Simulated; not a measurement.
Question: Hill shear modulus from LDA minus that from PBE (% of the latter), each on its own relaxed cell (plane waves, PAW; no spin–orbit coupling, no Hubbard U), over 18 phases of the class «sulfides, selenides and tellurides»: what sign and size do you expect?

Answer: Mean 9 %, median 11 %, mean absolute 10 %; eight in ten lie between -3 and 17 %, and 78 % are above zero.

Some cases that may be named, with their rank among the 18 from the lowest: MgTe, zinc blende -2 % (rank 4); K2S, anti-fluorite 10 % (rank 8); BaS, rock salt 13 % (rank 12); FeS2, Pnnm (Fe on 2a, S on 4g) 17 % (rank 16); CaSe, rock salt 17 % (rank 17).

The phases are those computed here (of each formula those with measured values and the lowest at some level), not a balanced benchmark, and neither functional is the truth. Pairs that end in unlike spin orders or unlike minima (c/a over 6 % apart, 30 % for weakly bound crystals), magnets with 4f shells, solids of gases and phases set aside for tests are left out, and so are metals.

Began spin-polarised and lost the moments: FeS2, Pnnm (Fe on 2a, S on 4g) with PBE. All cells were relaxed under the symmetry of their starts (and spin orders); stability against distortions was not tested throughout. Named crystals with no word on spin ran without spin polarisation. Scalar-relativistic: spin–orbit coupling is off unless named, which matters more the heavier the elements.

Potentials: the later of the program's two PAW sets.

The program is a plane-wave DFT code.
